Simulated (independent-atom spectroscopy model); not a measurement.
# Angle-resolved photoemission from 22 nm Ru on GaN

Simulated: angle-resolved photoelectron peak ratio of a uniform film on a substrate, with effective attenuation lengths from TPP-2M inelastic mean free paths (nominal band gaps) corrected for elastic scattering by the single-scattering albedo, Dirac-Hartree-Slater cross sections, magic-angle geometry in the dipole approximation. Angles are from the surface normal. Film Ru (11.9 g/cm³) on GaN (6.15 g/cm³), photon energy 9251.7 eV, peaks Ru 2p3/2 (film) and Ga 2s (substrate).

Attenuation lengths: 5.61 nm for the film peak in the film, 6.81 nm for the substrate peak in the film and 9.61 nm in the substrate.

The ratio is R = R∞·[1 − exp(−d/(L_f cos θ))]/exp(−d/(L_s cos θ)), with L_f and L_s the first two lengths and R∞ = 2.916 the ratio of the bulk signals, which holds the third.

```tsv
emission angle (°)	film/substrate ratio
0	72.2
10	76.0
20	89.3
30	120
40	196
45	280
```
